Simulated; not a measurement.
This cell of KNbO3 (cubic perovskite) is off equilibrium:

```xyz
5
Lattice="4.1449 0.0000 0.0000 0.0000 4.1449 0.0000 0.0000 0.0000 3.6475" Properties=species:S:1:pos:R:3 pbc="T T T"
K      0.0000     0.0000     0.0000
Nb     2.0724     2.0724     1.8237
O      0.0000     2.0724     1.8237
O      2.0724     2.0724     0.0000
O      2.0724     0.0000     1.8237
```

Level of theory: PBE (plane waves to 420 eV, PAW, scalar-relativistic). k mesh 8×8×8 (Γ-centred), Fermi-Dirac smearing 0.05 eV. Energies are smeared free energies. Stress and pressure are positive under compression. KNbO3 is run without spin polarisation. KNbO3 was relaxed with its symmetry unable to fall. This is a high-temperature form of KNbO3.

**Question.** Give the stress tensor in GPa and the pressure.

**Answer.** 
```
   -4.9      0.0      0.0
    0.0     -4.9      0.0
    0.0      0.0     51.9
```
The pressure, a third of the trace, is 14.1 GPa.

**Question.** It is the relaxed cell deformed to V/V₀ = 0.960, (c/a)/(c/a)₀ = 0.880, c along z, fractional positions held. What is its energy relative to the relaxed cell?

**Answer.** 188.3 meV/atom.

(Under strain, the slope of the energy per volume gives the stress and its curvature an elastic modulus.)
